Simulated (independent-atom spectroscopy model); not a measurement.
**X-ray reflectivity of CeO₂ / MgO**

Model calculation of the specular X-ray reflectivity by Parratt recursion with Névot-Croce roughness and Henke factors; no beam divergence or background; θ is the grazing angle of incidence, not 2θ. Photon energy 17479.3 eV; layers from the top.

| layer | density (g/cm³) | thickness (nm) | roughness of its top (nm) |
| --- | --- | --- | --- |
| CeO₂ | 6.87 | 7.42 | 0.7 |
| MgO | 3.58 | substrate | 0.79 |

```
θ (°)  log₁₀ R
  0.1    -0.03
 0.15    -0.36
  0.2    -0.91
 0.25    -1.65
  0.3    -2.61
 0.35    -2.88
  0.4    -2.82
 0.45    -3.03
  0.5    -3.49
 0.55    -4.14
  0.6    -4.38
 0.65    -4.32
  0.7    -4.46
 0.75    -4.82
  0.8    -5.36
 0.85    -5.75
  0.9    -5.80
 0.95    -5.91
    1    -6.21
 1.05    -6.67
  1.1    -7.13
 1.15    -7.35
  1.2    -7.50
 1.25    -7.77
  1.3    -8.18
 1.35    -8.64
  1.4    -9.00
```

The reflectivity stays below one half from 0.15° on. Away from its ends the grid shows 2 minima deeper than 0.02 in log₁₀ R, and log₁₀ R is -9.0 at 1.4°.
